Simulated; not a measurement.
Si2Rh in space group P6/mmm (No. 191; Rh on 1a, Si on 2d) at seven volumes, PBE (plane waves, PAW), shape and atoms relaxed at each. One row is withheld.

```
V (Å³/atom)  P (GPa)
-----------  -------
12.652         18.15
13.070         10.96
13.487          4.95
13.904          0.00
14.321         -4.15
14.738             ?
15.155        -10.49
```

Task: Fit the shown pressures and predict the withheld one.

Result: P = (3/2)B₀(x^(7/2) − x^(5/2))[1 + (3/4)(B′ − 4)(x − 1)] with x = (V₀/V)^(2/3). Least squares on the six rows gives V₀ = 13.903 Å³/atom, B₀ = 151 GPa, B′ = 5.08. At V = 14.738, x = 0.9619 and P = -7.60 GPa. The run itself gave -7.63 GPa.

A made-up cell: these elements were put on the sites of a structure type; neither database checked (COD, Materials Project) lists it. Whether it is the stable phase at ambient conditions was not checked. The cell was relaxed with PBE under the symmetry of its start; whether a distortion lowers the energy is not shown. No spin polarisation was allowed.

Potentials: the later of the program's two PAW sets.
